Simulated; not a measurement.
CaO:
```cif
data_Ca4O4
_chemical_formula_sum 'Ca4 O4'
_space_group_name_H-M_alt 'F-43m'
_space_group_IT_number 216
_space_group_name_Hall 'F -4 2 3'
_cell_length_a 5.21361
_cell_length_b 5.21361
_cell_length_c 5.21361
_cell_angle_alpha 90.000
_cell_angle_beta 90.000
_cell_angle_gamma 90.000
loop_
_atom_site_label
_atom_site_type_symbol
_atom_site_symmetry_multiplicity
_atom_site_Wyckoff_symbol
_atom_site_fract_x
_atom_site_fract_y
_atom_site_fract_z
_atom_site_occupancy
Ca1 Ca 4 a 0.00000 0.00000 0.00000 1
O1 O 4 d 0.75000 0.75000 0.75000 1
```
(The calculation used a cell of 2 atoms; values per cell refer to that cell.)

This is the r²SCAN-relaxed structure.

### Question
All from DFT-r²SCAN with PAW potentials, unless another level is named. Predict the Bader charges.

### Answer
Ca +1.52, O -1.52 e.

The start of the workflow was typed in or built on a structure type; neither database checked (COD, Materials Project) lists it. It is not the phase usual at ambient conditions (space group No. 225). The cell was relaxed with r²SCAN under the symmetry of its start; its stability against distortions is not shown here.

Potentials: the earlier of the program's two PAW sets. The files were generated under PBE; for other functionals the program regenerates the frozen cores, and for LDA and PBEsol the local potential too.
